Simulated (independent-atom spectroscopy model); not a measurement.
Calculated for a thin film: kinematic factor at the mean atomic weight, Rutherford cross section in the laboratory frame with L'Ecuyer screening, area = atoms × cross section. Energy loss, isotope splitting and nuclear resonances are left out, resolution is ideal, and atoms about as light as the ion give no peak. Conditions: 2.3 MeV ⁴He ions, scattering angle 170°.

Question: Which composition gives this spectrum?

```csv
energy (keV),relative intensity
1932,38.0
2019,61.7
2081,100.0
```

In this model the signal per atom, relative to the largest, is 0.380 for the peak at 1932, 0.617 for the peak at 2019, 1.00 for the peak at 2081.

A. Tb₂Zr₂Sb
B. Tb₂Zr₃Sb
C. TbZrSb
D. Tb₂ZrSb

Answer: C. Assignments: 1932 Zr, 2019 Sb, 2081 Tb. Intensity over signal per atom gives Zr 38.0/0.380 ≈ 100, Sb 61.7/0.617 ≈ 100, Tb 100.0/1.00 ≈ 100, in the ratio 1 : 1 : 1.
